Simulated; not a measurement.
Input:

Input:
```yaml
crystal:
  lattice:
    - [4.5798136098, 0.0, 0.0]
    - [0.0, 4.5798136098, 0.0]
    - [0.0, 0.0, 4.5798136098]
  atoms:
    - { symbol: Co, position: [0.1363916025, 0.1363916025, 0.1363916025] }
    - { symbol: Co, position: [0.3636083975, 0.8636083975, 0.6363916025] }
    - { symbol: Co, position: [0.6363916025, 0.3636083975, 0.8636083975] }
    - { symbol: Co, position: [0.8636083975, 0.6363916025, 0.3636083975] }
    - { symbol: Ge, position: [0.839613289, 0.839613289, 0.839613289] }
    - { symbol: Ge, position: [0.660386711, 0.160386711, 0.339613289] }
    - { symbol: Ge, position: [0.339613289, 0.660386711, 0.160386711] }
    - { symbol: Ge, position: [0.160386711, 0.339613289, 0.660386711] }
kpoints:
  mp_grid: { grid: [9, 9, 9] }
  band_path:
    path:
      - [[0.0, 0.0, 0.0], [0.0, 0.5, 0.0], [0.5, 0.5, 0.0], [0.0, 0.0, 0.0], [0.5, 0.5, 0.5], [0.0, 0.5, 0.0]]  # Γ-X-M-Γ-R-X
      - [[0.5, 0.5, 0.5], [0.5, 0.5, 0.0], [0.5, 0.0, 0.0]]  # R-M-X_1
    npoints: 16
hamiltonian:
  xc: r2scan
  pseudopotentials: { kind: paw }
scf:
  n_extra_bands: 16
  convergence: { dr2_threshold: 0.0000000001 }
  occupations: { method: gaussian, width: 0.05 }
checkpoint: { write: metal.run }
output:
  forces: true
  stress: true
  eigenvalues: true
  cutoff_correction: 700 eV
  dos:
    e_range: [-15.0, 12.0]
    de: 0.05
    nscf_kmesh: { grid: [14, 14, 14] }
    projected: { site_lists: { cell: [Co, Ge] } }
```

Output (shortened):

```
Pseudopotential: Co, paw, valence charge 17
Pseudopotential: Ge, paw, valence charge 14
Functional definition: r2SCAN
Crystal: 8 atoms, lattice volume = 96.060 Å³
Basis set: ecut = 500 eV, 2469 PW (Γ), exchange–correlation on 144×144×144 points (64 copies of the dense FFT grid, shifted against one another)
Bands: 78, of which v1, the nominal top of the filled ones, is band 62 counted from 1 (61 counted from 0)
Symmetry: 12 space group operations
Space group: P213 (ITA 198), of the structure as read, at distance tolerance 4.6e-5 Å
k-points: 45 of 729 (time reversal used)
SCF iter   1: F=—  HF=-37737.748859 eV  |F-HF|=—  |Δ(HF+E_count)|=         —  Δρ=1.76e-2  dr2=1.68e-1  dr2_τ=1.88e-1  ethr=1.77e-3  ⟨swp⟩=6.0  Hψ=12342  notcnv=0  defer=20
preconditioner: auto → Resta (q_TF=auto, 2.847 Å⁻¹)
SCF iter   2: F=—  HF=-37738.010828 eV  |F-HF|=—  |Δ(HF+E_count)|=   2.62e-1  Δρ=8.15e-3  dr2=3.24e-2  dr2_τ=8.67e-4  ethr=1.35e-4  ⟨swp⟩=2.5  Hψ=7105  notcnv=0  defer=415
SCF iter   3: F=—  HF=-37738.009772 eV  |F-HF|=—  |Δ(HF+E_count)|=   1.06e-3  Δρ=8.43e-3  dr2=4.49e-2  dr2_τ=3.11e-4  ethr=2.61e-5  ⟨swp⟩=2.0  Hψ=6010  notcnv=0  defer=415
SCF iter   4: F=—  HF=-37738.006070 eV  |F-HF|=—  |Δ(HF+E_count)|=   3.70e-3  Δρ=1.26e-3  dr2=6.05e-4  dr2_τ=8.61e-5  ethr=2.61e-5  ⟨swp⟩=2.0  Hψ=4190  notcnv=0  defer=415
SCF iter   5: F=—  HF=-37738.006796 eV  |F-HF|=—  |Δ(HF+E_count)|=   7.26e-4  Δρ=9.91e-4  dr2=5.47e-4  dr2_τ=1.59e-5  ethr=4.88e-7  ⟨swp⟩=2.0  Hψ=4268  notcnv=0  defer=415
SCF iter   6: F=—  HF=-37738.007044 eV  |F-HF|=—  |Δ(HF+E_count)|=   2.48e-4  Δρ=2.19e-4  dr2=2.82e-5  dr2_τ=6.98e-7  ethr=4.41e-7  ⟨swp⟩=2.0  Hψ=4268  notcnv=0  defer=415
SCF iter   7: F=—  HF=-37738.007055 eV  |F-HF|=—  |Δ(HF+E_count)|=   1.03e-5  Δρ=1.89e-4  dr2=2.26e-5  dr2_τ=4.96e-7  ethr=2.27e-8  ⟨swp⟩=2.0  Hψ=3500  notcnv=0  defer=415
SCF iter   8: F=—  HF=-37738.007061 eV  |F-HF|=—  |Δ(HF+E_count)|=   5.92e-6  Δρ=2.17e-5  dr2=2.75e-7  dr2_τ=1.79e-8  ethr=1.83e-8  ⟨swp⟩=2.0  Hψ=4191  notcnv=0  defer=415
SCF iter  12: F=-37738.007047 eV  HF=-37738.007047 eV  |F-HF|=2.18e-11  |Δ(HF+E_count)|=  4.37e-11  Δρ=1.94e-7  dr2=2.31e-11  dr2_τ=1.49e-13  ethr=1.00e-12  ⟨swp⟩=9.1  Hψ=14380  notcnv=0
SCF 1 converged in 12 iterations: F = -37738.007047 eV  dr2 = 2.31e-11
NSCF: frozen V_eff on 114 k-points
NSCF: frozen V_eff on 176 k-points
SCF converged after 12 iterations
Free energy (F): -37738.007047 eV
Harris-Foulkes:  -37738.007047 eV  (|F-HF|=2.18e-11)
Internal energy: -37738.004907 eV  (E = F + TS)
E sigma→0 (E₀):  -37738.005977 eV
Entropy (-TS):   -0.002140 eV (-0.267 meV/atom)
Estimated correction to a cutoff of 700 eV: -0.011551 eV
Fermi energy:    17.676173 eV
--- Per-component energies (eV) ---
  E_band       = -1247.785363
  E_kinetic    = 2282.545282
  E_local      = -19336.414696  (includes V_loc(G=0)·N_el)
  E_nonlocal   = 3533.696362
  E_hartree    = 8384.382376
  E_xc         = -912.426271
  E_vxc        = -1200.965291  (∫ρ·V_xc dr)
  E_paw        = -14252.736856  (= ΣΔE_a)
  E_vpaw       = -3370.482826  (= ΣTr[D̂ρ^β])
  E_aug_tail   = 0.000198  (compensation charges beyond the density's cutoff)
  E_vtau       = 75.070295  (kinetic-family band-sum trace: ∫τ·v_τ [+ j·A + Jᵃ·Aᵃ] dr)
  E_ewald      = -17431.527415
  E_core_change = -5.523888  (= ΣΔE_core)
  E_smearing   = -0.002140  (= −TS)
  E_closure    = 0.000000  (closes the sum)
  Σ components = -37738.007047   (vs F -37738.007047, Δ=0.00e0)
  [band-id]    e_kinetic+e_local+e_nonlocal+2·e_hartree+e_vxc+e_vpaw+e_augmentation_tail+e_vtau = -1247.785923   (vs E_band -1247.785363, Δ=-5.60e-4)
--- Forces (eV/Å), atoms counted from 1 ---
  atom   1  Co     0.00001136     0.00001136     0.00001136
  atom   2  Co    -0.00001136    -0.00001136     0.00001136
  atom   3  Co     0.00001136    -0.00001136    -0.00001136
  atom   4  Co    -0.00001136     0.00001136    -0.00001136
  atom   5  Ge    -0.00003606    -0.00003606    -0.00003606
  atom   6  Ge     0.00003606     0.00003606    -0.00003606
  atom   7  Ge    -0.00003606     0.00003606     0.00003606
  atom   8  Ge     0.00003606    -0.00003606     0.00003606
  max |Σ_I F_I| component: 1.24e-16 eV/Å
--- Stress (GPa, compression-positive) ---
        0.000169       0.000000       0.000000
        0.000000       0.000169       0.000000
        0.000000       0.000000       0.000169
  P = ⅓ Tr σ = 0.0002 GPa (0.002 kbar)
--- Band table (eV; the first three rows and the last of 45) ---
  k-point 0: bands = ["-80.4557", "-80.4482", "-80.4482", "-80.4482", "-42.3805", "-42.3805", "-42.3805", "-42.3497", "-42.3311", "-42.3311", "-42.3311", "-42.3038", "-42.3038", "-42.2925", "-42.2925", "-42.2925", "-7.8866", "-7.8866", "-7.8866", "-7.8435", …
  k-point 1: bands = ["-80.4556", "-80.4490", "-80.4482", "-80.4477", "-42.3831", "-42.3808", "-42.3770", "-42.3503", "-42.3351", "-42.3320", "-42.3263", "-42.3036", "-42.3029", "-42.2935", "-42.2932", "-42.2920", "-7.8881", "-7.8857", "-7.8856", "-7.8448", …
  k-point 2: bands = ["-80.4551", "-80.4499", "-80.4480", "-80.4474", "-42.3847", "-42.3817", "-42.3729", "-42.3523", "-42.3378", "-42.3340", "-42.3208", "-42.3031", "-42.3008", "-42.2950", "-42.2947", "-42.2919", "-7.8893", "-7.8839", "-7.8837", "-7.8499", …
  k-point 44: bands = ["-80.4507", "-80.4506", "-80.4496", "-80.4495", "-42.3775", "-42.3770", "-42.3737", "-42.3731", "-42.3287", "-42.3279", "-42.3230", "-42.3221", "-42.2933", "-42.2930", "-42.2909", "-42.2907", "-7.8643", "-7.8640", "-7.8612", "-7.8601", …
```

Cost: very roughly 6 core-minutes on shared cores.

Space group P2_13. The workflow started from a Materials Project entry (that database holds measured and hypothetical structures alike); the Crystallography Open Database copy checked does not list it. Its standing as an ambient phase is unchecked. The cell was relaxed with r²SCAN under the symmetry of its start; its stability against distortions is not shown here. The run is not spin-polarised. Scalar-relativistic: spin–orbit coupling is off unless named, which matters more the heavier the elements.

Potentials: the later of the program's two PAW sets.

The program is a plane-wave DFT code.
